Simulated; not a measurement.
ScAu3: distorted cells

Method: DFT PBEsol, scalar-relativistic, plane waves, PAW.

Plane waves to 420 eV, a k mesh through Γ of 12×12×12 on the computed 4-atom cell and Gaussian smearing (0.10 eV); no spin polarisation.

Reference cell:

```
CELL_PARAMETERS angstrom
0.00000 3.31449 3.31449
3.31449 0.00000 3.31449
3.31449 3.31449 0.00000
ATOMIC_POSITIONS crystal
Sc 0.00000 0.00000 0.00000
Au 0.25000 0.25000 0.25000
Au 0.75000 0.75000 0.75000
Au 0.50000 0.50000 0.50000
```

Each variant moves atoms of this cell by the vectors given, if any (Å), and then applies a symmetric strain (tensor components, Cartesian axes). The reference cell isn't relaxed at this level. Energies are per atom at zero smearing, counted from the lowest variant. Pressure is positive in compression.

1. strain (xx yy zz yz xz xy, %) 3.61 3.61 3.61 0.00 0.00 0.00
2. strain (xx yy zz yz xz xy, %) -3.28 -3.28 -3.28 0.00 0.00 0.00
3. strain (xx yy zz yz xz xy, %) -1.51 -1.51 -1.51 0.00 0.00 0.00
4. strain (xx yy zz yz xz xy, %) 4.05 4.05 4.05 0.00 0.00 0.00
5. strain (xx yy zz yz xz xy, %) 2.66 2.66 2.66 0.00 0.00 0.00

```tsv
result	ΔE (meV/atom)	P (GPa)
A	150.2	-14.44
B	38.7	11.85
C	127.2	-13.67
D	83.5	-11.79
E	0.0	2.13
```

(1) Which variant gave which result?

Spin–orbit coupling is left out, which can shift energies with elements as heavy as these.

Answers

(1) A is 4, B is 2, C is 1, D is 5, E is 3. The pressure falls as the cell grows: from the smallest volume to the largest the variants are 2, 3, 5, 1, 4.

Cost: 5 timed runs behind this (PBEsol single point; inputs of 4 atoms) took 6.5 to 10 s of wall time each (median 8.4 s), on one thread (processor not recorded). Launch command: `dft run input.yaml --threads 1 --pin off --max-ram 1331MiB --backend cpu --events-out ev --progress --plain --runs-dir out`. The program was a development build.
